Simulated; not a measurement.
Calculated with an electronic-structure code: RbCoF3, relaxation

The input file (plane waves):

```yaml
crystal:
  lattice:
    - [4.047781, -0.015915, -0.010214]
    - [-0.015915, 4.118681, 0.021257]
    - [-0.010214, 0.021257, 4.074251]
  atoms:
    - { symbol: Rb, position: [0.981367, 0.983388, 0.005975] }
    - { symbol: F, position: [0.966707, 0.543986, 0.464401] }
    - { symbol: F, position: [0.507708, 0.040068, 0.473993] }
    - { symbol: F, position: [0.491543, 0.525501, 0.996306] }
    - { symbol: Co, position: [0.500699, 0.528086, 0.574651] }
kpoints:
  mp_grid: { grid: [5, 5, 5], shift: [0.0, 0.0, 0.0] }
magnetization:
  spin_polarized: true
scf:
  occupations: { method: fermi_dirac, width: 0.05 }
  lower_state_search: "off"
hamiltonian:
  pseudopotentials: { kind: paw }
  xc: pbe
  hubbard:
    projectors: all-electron-ortho-atomic
    sites: [{ species: Co, l: d, u_eff: 1.36 }]
basis:
  ecutwfc: 420
  fft_grid_basis: typed
relax:
  max_steps: 80
  cell: { p_target: 20.0 }
  f_tol: 0.03
output:
  forces: true
  stress: true
  eigenvalues: true
  populations: true
  elf: true
  write_potential: true
  volumetric_format: npy
  dos:
    e_range: [-12, 8]
    de: 0.05
    projected: { site_lists: { Co: [Co], F: [F], Rb: [Rb] } }
  write_density: true
  bader: false
checkpoint:
  read: saved_state
```

Run with:

```bash
dft run input.yaml --threads 2 --pin off --max-ram 4096MiB --backend cpu --events-out ev --progress --plain --runs-dir out
```

Origin of the cell: a cell with some sites substituted, so it need not be a known compound.

The saved state is a converged single point of the same cell, with its larger moments on Co5 up.

Steps («new basis» is an SCF on plane waves selected anew at the same cell):

| step | ΔH (meV/atom) | max force component (eV/Å) | P (GPa) | volume (Å³) | SCF iterations | step was |
| --- | --- | --- | --- | --- | --- | --- |
| 1 | 0.0 | 4.750 | 12.77 | 67.92 | 9 | accepted |
| 2 | -140.1 | 3.392 | 20.57 | 61.82 | 12 | accepted |
| 3 | -220.3 | 0.508 | 18.64 | 61.82 | 20 | accepted |
| 4 | -226.0 | 0.014 | 20.08 | 61.24 | 11 | accepted |
| 5 | -226.0 | 0.001 | 19.99 | 61.27 | 5 | accepted |
| 6 | -223.4 | 0.001 | 19.54 | 61.27 | 12 | new basis |
| 7 | -223.6 | 0.000 | 19.99 | 61.09 | 5 | accepted |
| 8 | -223.5 | 0.000 | 19.97 | 61.09 | 10 | new basis |

Step 1, with forces in eV/Å:

```xyz
5
Lattice="4.048 -0.016 -0.010 -0.016 4.119 0.021 -0.010 0.021 4.074" Properties=species:S:1:pos:R:3:forces:R:3 pbc="T T T" step=1
Rb    3.957    4.035    0.035    0.278    0.748   -0.095
F     3.900    2.235    1.894    1.061   -0.301    0.492
F     2.050    0.167    1.927   -0.372   -0.201    0.467
F     1.971    2.178    4.065   -0.349   -0.089    3.886
Co    2.012    2.179    2.347   -0.617   -0.158   -4.750
```

Step 2, with forces in eV/Å:

```xyz
5
Lattice="3.923 -0.016 -0.007 -0.016 3.988 0.014 -0.007 0.014 3.951" Properties=species:S:1:pos:R:3:forces:R:3 pbc="T T T" step=2
Rb    3.891    4.085    0.012   -0.102   -0.124   -0.088
F     3.834    2.114    1.838    0.732   -0.042    0.442
F     1.931    0.096    1.868   -0.062   -0.171    0.456
F     1.866    2.080    3.999   -0.038    0.144    2.582
Co    1.945    2.057    2.235   -0.531    0.194   -3.392
```

Step 3, with forces in eV/Å:

```xyz
5
Lattice="3.951 0.000 0.044 0.000 3.974 -0.044 0.044 -0.043 3.938" Properties=species:S:1:pos:R:3:forces:R:3 pbc="T T T" step=3
Rb    3.913    4.068    0.008   -0.014    0.000   -0.025
F     3.936    2.072    1.968   -0.007   -0.018    0.107
F     1.953    0.073    1.968    0.007    0.010    0.115
F     1.967    2.035    3.964    0.055   -0.006    0.311
Co    1.964    2.058    2.033   -0.041    0.014   -0.508
```

Step 6, with forces in eV/Å:

```xyz
5
Lattice="3.942 -0.004 0.003 -0.004 3.943 -0.002 0.003 -0.002 3.942" Properties=species:S:1:pos:R:3:forces:R:3 pbc="T T T" step=6
Rb    3.897    4.035    0.012    0.000    0.000    0.000
F     3.900    2.062    1.984    0.000    0.000    0.001
F     1.931    0.093    1.984    0.000    0.000    0.001
F     1.931    2.063    3.954   -0.001    0.001    0.000
Co    1.929    2.064    1.983    0.000   -0.001   -0.001
```

Step 8, with forces in eV/Å:

```xyz
5
Lattice="3.938 -0.003 0.003 -0.003 3.939 -0.003 0.003 -0.003 3.938" Properties=species:S:1:pos:R:3:forces:R:3 pbc="T T T" step=8
Rb    3.894    4.031    0.012    0.000    0.000    0.000
F     3.897    2.060    1.983    0.000    0.000    0.000
F     1.930    0.092    1.983    0.000    0.000    0.000
F     1.930    2.060    3.950    0.000    0.000    0.000
Co    1.928    2.062    1.981    0.000    0.000    0.000
```

```yaml
Enthalpy_lowered_by: 223.5 meV/atom
Volume_change: -10.06 %
Final_pressure: 19.97 GPa
Relaxation_steps_listed: 8
Site_moments_at_the_end_small_spheres_which_read_low: Co5 +2.6 μB
Total_moment: 3.00 μB
```

Caveats: the magnetic state was chosen at the start cell and may not be the lowest after relaxing.

It ran for 2.2 min on 2 threads of AMD EPYC 7R32 (Zen 2), on a shared host, peak memory 0.63 GiB, from a saved density.
